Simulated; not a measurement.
AlPd (CsCl type, Pm-3m) at seven volumes, the unnamed program at the PBE level (PAW), scaled uniformly. One row is withheld.

```json
[
 {"V (Å³/atom)": "13.238", "P (GPa)": "18.13"},
 {"V (Å³/atom)": "13.674", "P (GPa)": "?"},
 {"V (Å³/atom)": "14.111", "P (GPa)": "5.04"},
 {"V (Å³/atom)": "14.547", "P (GPa)": "0.00"},
 {"V (Å³/atom)": "14.983", "P (GPa)": "-4.25"},
 {"V (Å³/atom)": "15.420", "P (GPa)": "-7.84"},
 {"V (Å³/atom)": "15.856", "P (GPa)": "-10.85"}
]
```

Question: Fit the shown pressures and predict the withheld one.

Answer: Third-order Birch–Murnaghan: P = (3/2)B₀(x^(7/2) − x^(5/2))[1 + (3/4)(B′ − 4)(x − 1)] with x = (V₀/V)^(2/3). Least squares on the six rows gives V₀ = 14.547 Å³/atom, B₀ = 154.1 GPa, B′ = 4.69. At V = 13.674, x = 1.0421 and P = 11.03 GPa. The run itself gave 11.03 GPa.

The start of the workflow was typed in or built on a structure type; the Crystallography Open Database copy checked does not list it. Its standing as an ambient phase is unchecked. Symmetry was held in the PBE relaxation; whether a distortion lowers the energy is not shown. The run is not spin-polarised.

Potentials: the earlier of the program's two PAW sets.
